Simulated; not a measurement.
## The Be–N system

Computed with an electronic-structure code, DFT PBE, scalar-relativistic, plane waves, PAW. All cells share a 420 eV cutoff and Γ-centred k meshes spaced at most about 0.3 Å⁻¹ (about 0.25 or finer for metals, 2π included). Spin is collinear in cells that carry moments; the others ran without spin or lost their moments.

Energies over the elements count from the elements' standard structures at the same level (N₂ as a molecule), with no fitted energy shifts.

Temperature and zero-point effects are left out. Weakly bound directions are ill-defined at this level, which has no dispersion term (Be2N R-3m, Be4N3 P6/mmm). Kohn–Sham gaps at this level usually fall short of measured ones. In Be3N Pmmm, Be2N R-3m an odd number of electrons in the primitive cell allows no gap without spin; a larger cell or a magnetic state could open one. The magnetic state reached may not be the lowest.

Database cells and invented structures were relaxed alike (other known phases may be missing); the table has the lowest at each composition.

| phase | lowest structure | reached from | V (Å³/atom) | ΔE_f (eV/atom) | above hull (eV/atom) | gap on mesh (eV) | sum of site moments (μB/atom) |
| --- | --- | --- | --- | --- | --- | --- | --- |
| Be6N | P6/mmm (No. 191) | LiC6 type (P6/mmm) | 10.2 | 1.190 | 1.566 | 0.00 | - |
| Be3N | Pmmm (No. 47) | 6-connected net, bridging atoms on its edges | 9.8 | 0.169 | 0.827 | 0.00 | - |
| Be2N | R-3m (No. 166) | close-packed metal layers stacked AB, repeated with a shift to C | 8.3 | -0.390 | 0.487 | 0.00 | - |
| Be3N2 | Ia-3 (No. 206) | a Materials Project cell | 6.8 | -1.053 | 0.000 | 3.33 | - |
| Be4N3 | P6/mmm (No. 191) | random cell | 15.2 | 1.158 | 2.161 | 0.00 | 0.15 |

On the hull of the phases computed: Be3N2.

Be2N in this cell would release 0.49 eV/atom by parting into 16.7 % Be + 83.3 % Be3N2 (shares of atoms). Be3N in this cell would release 0.83 eV/atom by parting into 37.5 % Be + 62.5 % Be3N2 (shares of atoms). Be6N in this cell would release 1.57 eV/atom by parting into 64.3 % Be + 35.7 % Be3N2 (shares of atoms). Some structure types and database cells were kept out of the candidates from the start, so a known form may be missing.
